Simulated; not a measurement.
Ce (fcc (Cu type), space group No. 225) at seven volumes, the unnamed program at the PBE level (PAW), scaled uniformly. One row is withheld.

```json
[
 {"V (Å³/atom)": "24.102", "P (GPa)": "?"},
 {"V (Å³/atom)": "24.897", "P (GPa)": "2.65"},
 {"V (Å³/atom)": "25.691", "P (GPa)": "1.22"},
 {"V (Å³/atom)": "26.486", "P (GPa)": "0.00"},
 {"V (Å³/atom)": "27.280", "P (GPa)": "-1.07"},
 {"V (Å³/atom)": "28.075", "P (GPa)": "-2.00"},
 {"V (Å³/atom)": "28.870", "P (GPa)": "-2.81"}
]
```

Q: Fit the shown pressures and predict the withheld one.

A: P = (3/2)B₀(x^(7/2) − x^(5/2))[1 + (3/4)(B′ − 4)(x − 1)] with x = (V₀/V)^(2/3). Least squares on the six rows gives V₀ = 26.483 Å³/atom, B₀ = 38.2 GPa, B′ = 3.71. At V = 24.102, x = 1.0648 and P = 4.28 GPa. The run itself gave 4.35 GPa.

Space group Fm-3m (fcc (Cu type)). The PBE relaxation kept the symmetry of its start. The workflow began spin-polarised and lost its moments. This non-magnetic state corresponds to α-Ce, the collapsed fcc phase, so its volume lies over 15 % below that of γ-Ce, the fcc phase with local 4f moments. The 4f shell is in the valence. No Hubbard U is applied. Scalar-relativistic: spin–orbit coupling is off unless named, which matters more the heavier the elements.

Potentials: the later of the program's two PAW sets.
